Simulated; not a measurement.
Is this NaTe2 stable against decomposition?

All numbers below come from DFT PBE, scalar-relativistic, plane waves, PAW. No spin polarisation.

The zero of energy is the elements' standard structures at the same level; no fitted shifts are applied.

These are static total energies at zero pressure. These runs have no spin–orbit coupling, which can matter for Te. In NaTe2 P4/mmm an odd number of electrons in the primitive cell allows no gap without spin; a larger cell or a magnetic state could open one. The reference form of Te is held partly by dispersion forces, which this level lacks.

The competitors are the elements and 2 reference phases of this chemical system (from databases or known types: Na2Te, NaTe3), relaxed at the same level; other known phases may be missing.

The candidate was reached from: a relaxed cell, shaken at random and relaxed again.

```cif
data_structure
_symmetry_space_group_name_H-M 'P 1'
_symmetry_Int_Tables_number 1
_cell_length_a 4.4990
_cell_length_b 4.4990
_cell_length_c 4.9805
_cell_angle_alpha 90.000
_cell_angle_beta 90.000
_cell_angle_gamma 90.000
_cell_volume 100.81
loop_
_atom_site_label
_atom_site_type_symbol
_atom_site_fract_x
_atom_site_fract_y
_atom_site_fract_z
_atom_site_occupancy
Na1 Na 0.50000 0.50000 0.00000 1
Te1 Te 0.50000 0.00000 0.50000 1
Te2 Te 0.00000 0.50000 0.50000 1
```

Problem. Where does it stand against these competitors?

Solution. Not stable. Its formation energy is -0.466 eV/atom. The lowest competing mixture at this composition is this:

```json
{"phase": "Na2Te", "space group": "Fm-3m (No. 225)", "source": "COD", "share of atoms": "0.2000", "ΔE_f (eV/atom)": "-0.940"}
{"phase": "NaTe3", "space group": "P-3c1 (No. 165)", "source": "Materials Project", "share of atoms": "0.8000", "ΔE_f (eV/atom)": "-0.389"}
```

The mixture lies at -0.499 eV/atom, and the candidate lies 33 meV/atom above it. The candidate matches no cell in the subsets of the Crystallography Open Database and the Materials Project at hand. Such a margin is small enough for a metastable phase. Whether it is a true minimum wasn't tested by phonons.
